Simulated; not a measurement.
SnO₂ in space group P4_2/nmc (No. 137; Sn on 2a, O on 4d) at seven volumes, PBEsol in a plane-wave PAW code, shape and atoms relaxed at each. One row is withheld.

| V (Å³/atom) | P (GPa) | gap on the k-mesh (eV) |
|---|---|---|
| 10.365 | 18.67 | 1.51 |
| 10.706 | 11.18 | 1.29 |
| 11.048 | 5.02 | 1.10 |
| 11.390 | -0.02 | 0.94 |
| 11.731 | -4.12 | 0.80 |
| 12.073 | ? | ? |
| 12.415 | -9.86 | 0.57 |

Problem. Fit the shown pressures and predict the withheld one.

Solution. Third-order Birch–Murnaghan: P = (3/2)B₀(x^(7/2) − x^(5/2))[1 + (3/4)(B′ − 4)(x − 1)] with x = (V₀/V)^(2/3). Least squares on the six rows gives V₀ = 11.389 Å³/atom, B₀ = 149.3 GPa, B′ = 6.08. At V = 12.073, x = 0.9619 and P = -7.29 GPa. The run itself gave -7.34 GPa.

Problem. Do the same for the gap.

Solution. A parabola in y = ln(V/V₀) gives E_g = 0.94 + (-5.1)y + (10)y² eV; at y = 0.0583 that is 0.67 eV. The run gave 0.68 eV.

A made-up cell: these elements were put on the sites of a structure type; neither database checked (COD, Materials Project) lists it. It is not the phase usual at ambient conditions (space group No. 136). The cell was relaxed with PBEsol under the symmetry of its start. At this level the phase is dynamically unstable (imaginary phonons). Scalar-relativistic: spin–orbit coupling is off unless named, which matters more the heavier the elements.

Potentials: the earlier of the program's two PAW sets. The files were generated under PBE; for other functionals the program regenerates the frozen cores, and for LDA and PBEsol the local potential too.
